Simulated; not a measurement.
A run. Input:

Input:
```yaml
crystal:
  lattice:
    - [-2.1422113876, 2.1422113876, 3.8805762292]
    - [2.1422113876, -2.1422113876, 3.8805762292]
    - [2.1422113876, 2.1422113876, -3.8805762292]
  atoms:
    - { symbol: Os, position: [0.5, 0.5, 0.0] }
    - { symbol: O, position: [0.1453915139, 0.6042620977, 0.0] }
    - { symbol: O, position: [0.8546084861, 0.8546084861, 0.4588705838] }
    - { symbol: O, position: [0.6042620977, 0.1453915139, 0.0] }
    - { symbol: O, position: [0.3957379023, 0.3957379023, 0.5411294162] }
kpoints:
  mp_grid: { grid: [9, 9, 9] }
  band_path:
    path:
      - [[0.0, 0.0, 0.0], [0.0, 0.0, 0.5], [0.25, 0.25, 0.25], [0.0, 0.5, 0.0], [0.0, 0.0, 0.0], [0.5, 0.5, -0.5], [0.3261854817, 0.6738145183, -0.3261854817]]  # Γ-X-P-N-Γ-M-S
      - [[-0.3261854817, 0.3261854817, 0.3261854817], [0.0, 0.0, 0.0]]  # S_0-Γ
      - [[0.0, 0.0, 0.5], [-0.1523709634, 0.1523709634, 0.5]]  # X-R
      - [[0.5, 0.5, -0.1523709634], [0.5, 0.5, -0.5]]  # G-M
      - [VBM, CBM]
    npoints: 12
basis: { xc_grid: 2 }
hamiltonian:
  xc: lda
  pseudopotentials: { kind: paw }
scf:
  n_extra_bands: 10
  convergence: { dr2_threshold: 0.0000000001 }
  occupations: { method: fixed }
checkpoint: { write: static.run }
output:
  forces: true
  stress: true
  eigenvalues: true
  cutoff_correction: 700 eV
  dos:
    e_range: [-15.0, 12.0]
    de: 0.05
    nscf_kmesh: { grid: [14, 14, 14] }
    projected: { site_lists: { cell: [O, Os] } }
```

Output (shortened):

```
Pseudopotential: Os, paw, valence charge 16
Pseudopotential: O, paw, valence charge 6
Functional definition: SPW92
Crystal: 5 atoms, lattice volume = 71.233 Å³
Basis set: ecut = 420 eV, 1389 PW (Γ), exchange–correlation on 72×72×72 points (8 copies of the dense FFT grid, shifted against one another)
Bands: 30, of which v1, the nominal top of the filled ones, is band 20 counted from 1 (19 counted from 0)
Symmetry: 8 space group operations
Space group: I-42m (ITA 121), of the structure as read, at distance tolerance 4.1e-5 Å
k-points: 75 of 729 (time reversal used)
SCF iter   1: F=—  HF=-13333.571457 eV  |F-HF|=—  |Δ(HF+E_count)|=         —  Δρ=9.84e-3  dr2=5.39e-2  ethr=1.77e-3  ⟨swp⟩=4.9  Hψ=8789  notcnv=0  defer=598
preconditioner: auto → none
SCF iter   2: F=—  HF=-13333.558383 eV  |F-HF|=—  |Δ(HF+E_count)|=   1.31e-2  Δρ=4.61e-3  dr2=1.44e-2  ethr=1.35e-4  ⟨swp⟩=2.1  Hψ=3873  notcnv=0  defer=600
SCF iter   3: F=—  HF=-13333.558652 eV  |F-HF|=—  |Δ(HF+E_count)|=   2.69e-4  Δρ=4.11e-3  dr2=1.59e-2  ethr=3.61e-5  ⟨swp⟩=2.2  Hψ=3245  notcnv=0  defer=600
SCF iter   4: F=—  HF=-13333.556160 eV  |F-HF|=—  |Δ(HF+E_count)|=   2.49e-3  Δρ=1.12e-3  dr2=7.09e-4  ethr=3.61e-5  ⟨swp⟩=2.0  Hψ=2065  notcnv=0  defer=600
SCF iter   5: F=—  HF=-13333.556168 eV  |F-HF|=—  |Δ(HF+E_count)|=   7.58e-6  Δρ=1.82e-4  dr2=1.75e-5  ethr=1.77e-6  ⟨swp⟩=1.1  Hψ=1942  notcnv=0  defer=335
SCF iter   6: F=—  HF=-13333.556164 eV  |F-HF|=—  |Δ(HF+E_count)|=   3.33e-6  Δρ=1.67e-5  dr2=1.08e-7  ethr=4.38e-8  ⟨swp⟩=2.6  Hψ=3197  notcnv=0  defer=335
SCF iter   7: F=—  HF=-13333.556164 eV  |F-HF|=—  |Δ(HF+E_count)|=   5.48e-7  Δρ=3.14e-6  dr2=5.45e-9  ethr=2.70e-10  ⟨swp⟩=2.5  Hψ=3147  notcnv=0  defer=335
SCF iter   8: F=—  HF=-13333.556164 eV  |F-HF|=—  |Δ(HF+E_count)|=  9.82e-11  Δρ=5.99e-7  dr2=1.94e-10  ethr=1.36e-11  ⟨swp⟩=2.0  Hψ=2976  notcnv=0  defer=335
SCF iter   9: F=-13333.556164 eV  HF=-13333.556164 eV  |F-HF|=5.46e-12  |Δ(HF+E_count)|=  1.46e-11  Δρ=7.14e-8  dr2=2.01e-12  ethr=1.00e-12  ⟨swp⟩=9.7  Hψ=9940  notcnv=0
SCF 1 converged in 9 iterations: F = -13333.556164 eV  dr2 = 2.01e-12
NSCF: frozen V_eff on 30 k-points
NSCF: frozen V_eff on 30 k-points
NSCF: frozen V_eff on 30 k-points
NSCF: frozen V_eff on 30 k-points
NSCF: frozen V_eff on 2 k-points
NSCF: frozen V_eff on 9 k-points
NSCF: frozen V_eff on 8 k-points
NSCF: frozen V_eff on 7 k-points
NSCF: frozen V_eff on 3 k-points
NSCF: frozen V_eff on 125 k-points
NSCF: frozen V_eff on 244 k-points
SCF converged after 9 iterations
Free energy (F): -13333.556164 eV
Harris-Foulkes:  -13333.556164 eV  (|F-HF|=5.46e-12)
Internal energy: -13333.556164 eV  (E = F + TS)
E sigma→0 (E₀):  -13333.556164 eV
Estimated correction to a cutoff of 700 eV: -0.041061 eV
Fermi energy:    3.127790 eV
--- Per-component energies (eV) ---
  E_band       = -526.192386
  E_kinetic    = 1235.552953
  E_local      = -3712.686355  (includes V_loc(G=0)·N_el)
  E_nonlocal   = 209.139878
  E_hartree    = 1372.270306
  E_xc         = -544.577162
  E_vxc        = -643.040191  (∫ρ·V_xc dr)
  E_paw        = -9333.637491  (= ΣΔE_a)
  E_vpaw       = -359.708989  (= ΣTr[D̂ρ^β])
  E_aug_tail   = 0.009709  (compensation charges beyond the density's cutoff)
  E_ewald      = -2560.378422
  E_core_change = 0.750420  (= ΣΔE_core)
  E_smearing   =  0.000000  (= −TS)
  E_closure    =  0.000000  (closes the sum)
  Σ components = -13333.556164   (vs F -13333.556164, Δ=0.00e0)
  [band-id]    e_kinetic+e_local+e_nonlocal+2·e_hartree+e_vxc+e_vpaw+e_augmentation_tail = -526.192383   (vs E_band -526.192386, Δ=3.24e-6)
--- Forces (eV/Å), atoms counted from 1 ---
  atom   1  Os     0.00000000     0.00000000     0.00000000
  atom   2  O      0.00002950    -0.00002950    -0.00001385
  atom   3  O      0.00002950     0.00002950     0.00001385
  atom   4  O     -0.00002950     0.00002950    -0.00001385
  atom   5  O     -0.00002950    -0.00002950     0.00001385
  max |Σ_I F_I| component: 2.43e-17 eV/Å
--- Stress (GPa, compression-positive) ---
       -0.009486       0.000000       0.000000
        0.000000      -0.009486       0.000000
        0.000000       0.000000       0.007080
  P = ⅓ Tr σ = -0.0040 GPa (-0.040 kbar)
--- Band table (eV; the first three rows and the last of 75) ---
  k-point 0: bands = ["-84.3513", "-43.8628", "-43.8628", "-43.8466", "-14.1839", "-13.0489", "-13.0489", "-12.9705", "-2.0863", "-2.0411", "-1.0697", "-1.0407", "-1.0407", "0.3786", "1.7722", "1.9466", "2.2354", "2.2354", "2.5353", "2.5353", "6.5026", …
  k-point 1: bands = ["-84.3513", "-43.8630", "-43.8629", "-43.8466", "-14.1253", "-13.0720", "-13.0696", "-12.9759", "-2.0329", "-1.9848", "-1.2477", "-1.0874", "-1.0368", "0.4090", "1.6116", "1.7664", "2.3250", "2.3734", "2.5495", "2.5928", "6.6011", …
  k-point 2: bands = ["-84.3513", "-43.8635", "-43.8634", "-43.8466", "-13.9663", "-13.1261", "-13.1213", "-13.0027", "-1.8850", "-1.8799", "-1.5756", "-1.1649", "-1.0371", "0.3071", "1.2971", "1.6203", "2.1856", "2.5936", "2.6888", "2.7876", "6.7919", …
  k-point 74: bands = ["-84.3513", "-43.8631", "-43.8629", "-43.8472", "-13.7177", "-13.3361", "-13.0423", "-13.0207", "-2.3996", "-2.3835", "-2.0480", "-1.5131", "-1.4283", "0.4785", "2.5266", "2.6026", "2.6780", "2.7491", "2.8307", "2.9299", "6.2959", …
```

Cost: very roughly 80 core-seconds on shared cores.

The workflow started from a Materials Project entry (that database holds measured and hypothetical structures alike); the Crystallography Open Database copy checked does not list it. COD files the formula under space group No. 5, so this cell is another polymorph or a model. Whether it is the stable phase at ambient conditions was not checked. Symmetry was held in the LDA relaxation; whether a distortion lowers the energy is not shown. The run is not spin-polarised. A crystal of weakly bound molecules computed without a dispersion correction: the cell and the soft elastic constants depend strongly on that. Spin–orbit coupling is left out wherever it is not named.

Potentials: the later of the program's two PAW sets.

The program is a plane-wave DFT code.
